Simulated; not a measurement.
A starting guess for SnSe:

```xyz
8
Lattice="11.7920 0.0000 0.0000 0.0000 4.0996 0.0000 0.0000 0.0000 4.8429" Properties=species:S:1:pos:R:3 pbc="T T T"
Sn     1.4398     1.0249     0.6184
Sn     4.4562     3.0747     3.0399
Sn    10.3522     3.0747     4.2245
Sn     7.3358     1.0249     1.8030
Se    10.0173     1.0249     2.4326
Se     7.6707     3.0747     0.0111
Se     1.7747     3.0747     2.4103
Se     4.1213     1.0249     4.8318
```

Q: What pressure and largest force component does DFT-r²SCAN+D4 with PAW potentials find here?

A: -0.6 GPa and 0.14 eV/Å.

Q: Cell and atoms are relaxed under the start's symmetry. What changes?

A: The volume shrinks by 4.2 % and the energy changes by -7 meV/atom; space group Pnma. Structure at the end of this first relaxation, on a coarse k-mesh:
```xyz
8
Lattice="11.6891 0.0000 0.0000 0.0000 4.1233 0.0000 0.0000 0.0000 4.6522" Properties=species:S:1:pos:R:3 pbc="T T T"
Sn     1.4134     1.0308     0.5659
Sn     4.4311     3.0925     2.8920
Sn    10.2757     3.0925     4.0863
Sn     7.2580     1.0308     1.7602
Se     9.9628     1.0308     2.2680
Se     7.5709     3.0925    -0.0581
Se     1.7263     3.0925     2.3842
Se     4.1183     1.0308     4.7103
```

The cell was relaxed with r²SCAN+D4 under the symmetry of its start. Spin–orbit coupling is left out wherever it is not named.

Potentials: the later of the program's two PAW sets.
